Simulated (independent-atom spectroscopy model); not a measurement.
## X-ray reflectivity of Cr / BaTiO₃ / Ir / InP

Simulated: specular X-ray reflectivity by Parratt recursion with Névot-Croce roughness and Henke factors; no beam divergence or background; θ is the grazing angle of incidence, not 2θ. Photon energy 6930.3 eV; layers from the top.

```
 layer  density (g/cm³)  thickness (nm)  roughness of its top (nm)
    Cr             6.47            1.88                        0.5
BaTiO₃             5.38            8.92                       0.23
    Ir             19.1            46.9                       0.54
   InP             4.81       substrate                       0.81
```

| θ (°) | log₁₀ R |
| --- | --- |
| 0.07 | -0.02 |
| 0.09 | -0.03 |
| 0.11 | -0.04 |
| 0.13 | -0.04 |
| 0.15 | -0.05 |
| 0.17 | -0.06 |
| 0.19 | -0.07 |
| 0.21 | -0.08 |
| 0.23 | -0.09 |
| 0.25 | -0.10 |
| 0.27 | -0.11 |
| 0.29 | -0.13 |
| 0.31 | -0.15 |
| 0.33 | -0.17 |
| 0.35 | -0.20 |
| 0.37 | -0.24 |
| 0.39 | -0.29 |
| 0.41 | -0.37 |
| 0.43 | -0.47 |
| 0.45 | -0.61 |
| 0.47 | -0.76 |
| 0.49 | -0.82 |
| 0.51 | -0.73 |
| 0.53 | -0.59 |
| 0.55 | -0.48 |
| 0.57 | -0.42 |
| 0.59 | -0.41 |
| 0.61 | -0.43 |
| 0.63 | -0.50 |
| 0.65 | -0.63 |
| 0.67 | -0.80 |
| 0.69 | -0.99 |
| 0.71 | -1.21 |
| 0.73 | -1.43 |
| 0.75 | -1.65 |
| 0.77 | -1.94 |
| 0.79 | -2.07 |
| 0.81 | -2.04 |
| 0.83 | -2.08 |
| 0.85 | -2.09 |
| 0.87 | -1.91 |
| 0.89 | -1.81 |
| 0.91 | -1.87 |
| 0.93 | -1.87 |
| 0.95 | -1.76 |
| 0.97 | -1.77 |
| 0.99 | -1.90 |
| 1.01 | -1.94 |
| 1.03 | -1.89 |
| 1.05 | -1.96 |

The reflectivity stays below one half from 0.41° on. Away from its ends the grid shows 5 minima deeper than 0.02 in log₁₀ R, and log₁₀ R is -2.0 at 1.05°.
